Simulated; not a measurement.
Relaxed MoSe2 (2H-MoS2 type, space group P6_3/mmc):

```yaml
crystal:
  lattice:
    - [3.22765, 0.00000, 0.00000]
    - [-1.61383, 2.79523, 0.00000]
    - [0.00000, 0.00000, 12.34574]
  atoms:
    - { symbol: Mo, position: [0.33333, 0.66667, 0.25000] }
    - { symbol: Mo, position: [0.66667, 0.33333, 0.75000] }
    - { symbol: Se, position: [0.33333, 0.66667, 0.61469] }
    - { symbol: Se, position: [0.66667, 0.33333, 0.11469] }
    - { symbol: Se, position: [0.66667, 0.33333, 0.38531] }
    - { symbol: Se, position: [0.33333, 0.66667, 0.88531] }
```

Scan: atom 6 (Se, nearest neighbour Mo at 2.503 Å; its periodic images, 3.2 Å or more away, move with it) is displaced along Cartesian [110], direction (0.707, 0.707, 0.000) in Cartesian axes, by s. The other atoms stay.

These are PBEsol-D3(BJ) (plane waves to 420 eV, PAW, scalar-relativistic) values and carry that method's errors. k mesh 9×9×3 (Γ-centred), Fermi-Dirac smearing 0.05 eV. F∥ is the force on the atom along that direction. MoSe2 is run without spin polarisation. MoSe2 was relaxed with its symmetry unable to fall. The PAW data are the program's earlier set.

```
s (Å)   F∥ (eV/Å)
------  ---------
-0.500      5.091
-0.400      4.052
-0.300      2.987
-0.200      1.938
-0.100      0.936
0.000       0.000
0.100      -0.854
0.200      -1.614
0.300      -2.265
0.400      -2.786
0.500      -3.148
```

Task: What is the force constant k = d²E/ds² of this move at s = 0?

Result: 8.97 eV/Å². The forces along the line at the two nearest points give (0.936 − (-0.854)) / (2·0.100) = 8.95 eV/Å²; the next pair corrects for the finite step.

(For displaced atoms, the force is minus the slope of the energy, and its curvature is a force constant, which sets phonon frequencies.)
